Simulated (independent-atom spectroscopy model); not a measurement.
X-ray reflectivity of NbN / MgO

Simulated: specular X-ray reflectivity by Parratt recursion with Névot-Croce roughness and Henke factors; no beam divergence or background; θ is the grazing angle of incidence, not 2θ. Photon energy 8047.8 eV; layers from the top.

| layer | density (g/cm³) | thickness (nm) | roughness of its top (nm) |
| --- | --- | --- | --- |
| NbN | 8.13 | 7.07 | 0.35 |
| MgO | 3.58 | substrate | 0.18 |

| θ (°) | log₁₀ R |
| --- | --- |
| 0.1 | -0.01 |
| 0.15 | -0.02 |
| 0.2 | -0.03 |
| 0.25 | -0.04 |
| 0.3 | -0.16 |
| 0.35 | -0.30 |
| 0.4 | -0.47 |
| 0.45 | -0.67 |
| 0.5 | -0.92 |
| 0.55 | -1.22 |
| 0.6 | -1.58 |
| 0.65 | -2.03 |
| 0.7 | -2.57 |
| 0.75 | -2.91 |
| 0.8 | -2.72 |
| 0.85 | -2.53 |
| 0.9 | -2.44 |
| 0.95 | -2.43 |
| 1 | -2.48 |
| 1.05 | -2.59 |
| 1.1 | -2.75 |
| 1.15 | -2.98 |
| 1.2 | -3.29 |
| 1.25 | -3.71 |
| 1.3 | -4.16 |
| 1.35 | -4.09 |
| 1.4 | -3.78 |
| 1.45 | -3.58 |
| 1.5 | -3.47 |
| 1.55 | -3.44 |
| 1.6 | -3.46 |
| 1.65 | -3.55 |
| 1.7 | -3.68 |
| 1.75 | -3.89 |
| 1.8 | -4.18 |
| 1.85 | -4.62 |
| 1.9 | -5.25 |
| 1.95 | -5.16 |
| 2 | -4.69 |
| 2.05 | -4.42 |
| 2.1 | -4.27 |
| 2.15 | -4.21 |
| 2.2 | -4.21 |
| 2.25 | -4.26 |
| 2.3 | -4.38 |
| 2.35 | -4.56 |
| 2.4 | -4.82 |
| 2.45 | -5.24 |
| 2.5 | -6.04 |
| 2.55 | -6.56 |
| 2.6 | -5.57 |
| 2.65 | -5.18 |
| 2.7 | -4.98 |
| 2.75 | -4.88 |
| 2.8 | -4.85 |
| 2.85 | -4.89 |
| 2.9 | -4.97 |
| 2.95 | -5.12 |
| 3 | -5.35 |
| 3.05 | -5.69 |

The reflectivity stays below one half from 0.35° on. Away from its ends the grid shows 4 minima deeper than 0.02 in log₁₀ R, and log₁₀ R is -5.7 at 3.05°.
